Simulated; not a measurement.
Nb3Au:
```yaml
crystal:
  lattice:
    - [1.71852, -2.17592, 0.00000]
    - [1.71852, 2.17592, 0.00000]
    - [0.00000, 0.00000, 9.22896]
  atoms:
    - { symbol: Nb, position: [0.50000, 0.50000, 0.75164] }
    - { symbol: Nb, position: [0.50000, 0.50000, 0.24836] }
    - { symbol: Nb, position: [0.00000, 0.00000, 0.50000] }
    - { symbol: Au, position: [0.00000, 0.00000, 0.00000] }
```

Relaxed with PBEsol. Special points in fractions of this cell's reciprocal vectors: Γ (0.000, 0.000, 0.000); Y (-0.500, 0.500, 0.000); C0 (-0.406, 0.594, 0.000); Σ0 (0.406, 0.406, 0.000); Z (0.000, 0.000, 0.500); A0 (0.406, 0.406, 0.500); E0 (-0.406, 0.594, 0.500); T (-0.500, 0.500, 0.500); S (0.000, 0.500, 0.000); R (0.000, 0.500, 0.500).

List the band energies nearest the Fermi level at these points for PBEsol with spin–orbit coupling in a plane-wave PAW code.

In eV from the Fermi level; about four levels below and three above (degenerate sets whole), none deeper than 8.9 eV; points with the same levels are listed once.

| k | below | above |
|---|---|---|
| Γ | -0.92 -0.92 -0.85 -0.85 | 0.38 0.38 1.28 1.28 |
| Y | -1.32 -1.32 -0.36 -0.36 | 1.60 1.60 1.82 1.82 |
| C0 | -1.38 -1.38 -0.88 -0.88 | 1.74 1.74 1.85 1.85 |
| Z | -0.91 -0.91 -0.55 -0.55 | 0.26 0.26 0.58 0.58 |
| A0 | -0.68 -0.68 -0.19 -0.19 | 0.27 0.27 0.45 0.45 |
| T | -0.73 -0.73 -0.55 -0.55 | 0.99 0.99 2.06 2.06 |
| S | -1.40 -1.40 -1.29 -1.29 | 0.25 0.25 1.06 1.06 |
| R | -1.25 -1.25 -1.02 -1.02 | 0.04 0.04 0.29 0.29 |

Space group Cmmm. The first step of the workflow began from a Materials Project structure, measured or hypothetical; the Crystallography Open Database copy checked does not list it. COD files the formula under space group No. 223. With Nb and Au taken as one species the cell comes near the higher symmetry I4/mmm, without reaching it, so it may be an ordered model of a mixed-site phase. Its standing as an ambient phase is unchecked. The PBEsol relaxation kept the symmetry of its start; whether a distortion lowers the energy is not shown. No spin polarisation was allowed.

Potentials: the later of the program's two PAW sets.
